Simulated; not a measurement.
Phonons of a relaxed structure of Ta by density-functional perturbation theory (low response-accuracy setting, no LO–TO term) at Γ and zone-boundary points with q components 0 or ½ of the primitive reciprocal vectors. Level of theory: PBE (plane waves to 420 eV, PAW, scalar-relativistic). Γ-centred k-mesh 20×20×20, Fermi–Dirac smearing 0.05 eV. The values are rounded to 5 cm⁻¹; in metals and narrow-gap cells they move by 10 % and more with mesh and smearing.

```xyz
1
Lattice="-1.6599 1.6599 1.6599 1.6599 -1.6599 1.6599 1.6599 1.6599 -1.6599" Properties=species:S:1:pos:R:3 pbc="T T T"
Ta     0.0000     0.0000     0.0000
```

Space group Im-3m (No. 229), bcc (W type).

Question: Are there soft modes? Where, and how strong?

Answer: No instability shows at these points (nothing beyond 15i cm⁻¹, the threshold used here). Other wavevectors were not sampled, so this does not prove stability.

Question: Give the phonon wavenumbers.

Answer: 
| q | wavenumbers (cm⁻¹; i marks imaginary) |
|---|---|
| Γ | 0 (×3) |
| N (½, 0, 0) | 90, 135, 145 |
| H (½, ½, ½) | 160 (×3) |

No spin polarisation in the result.
